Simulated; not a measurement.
NbRu (P2/m), relaxed and computed with several functionals (plane waves, PAW).

| functional | a (Å) | c (Å) | V (Å³/atom) | ΔH_f (eV/atom) |
|---|---|---|---|---|
| PBEsol | 4.562 | 6.871 | 15.46 | -0.19 |
| PBE | … | … | … | … |
| r²SCAN | 4.582 | 6.926 | 15.78 | -0.25 |

### Question
Some entries are withheld; supply them.

### Answer

- PBE, a (Å): 4.610
- PBE, c (Å): 6.952
- PBE, V (Å³/atom): 15.97
- PBE, ΔH_f (eV/atom): -0.21

Typed or built starts, not in the databases checked: NbRu, P2/m (Nb on 2m, Nb on 1a, Ru on 1e, Ru on 2n). All cells were relaxed under the symmetry of their starts (and spin orders); stability against distortions was not tested throughout. Named crystals with no word on spin ran without spin polarisation. Spin–orbit coupling is left out wherever it is not named.

Potentials: the earlier of the program's two PAW sets. The files were generated under PBE; for other functionals the program regenerates the frozen cores, and for LDA and PBEsol the local potential too.

The program is a plane-wave DFT code.

Formation energies count from the lowest solids of the elements computed at the same level, not from gases.
